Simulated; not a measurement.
Crystals of one structure type (wurtzite) and one family of elements, relaxed and computed with an electronic-structure code at the LDA level (PAW).

```tsv
crystal	V (Å³/atom)	highest Γ mode, no LO–TO term (cm⁻¹)
BN	5.76	1135
GaN	11.05	?
BP	11.32	817
BAs	13.23	714
AlP	20.05	439
GaAs	21.97	270
AlAs	22.29	364
```

Fit a straight line to ln ω against ln V and predict the withheld value.

Least squares on the 6 shown rows: ln ω = -0.97 × ln V + (8.894), with a scatter of 18 %. For GaN this gives 709. The run itself gave 698, within the scatter.

Not the usual ambient phase: BN, wurtzite; BP, wurtzite; BAs, wurtzite; AlP, wurtzite; GaAs, wurtzite; AlAs, wurtzite. All cells were relaxed under the symmetry of their starts (and spin orders); stability against distortions was not tested throughout. Spin–orbit coupling is left out wherever it is not named.

Potentials: the later of the program's two PAW sets.
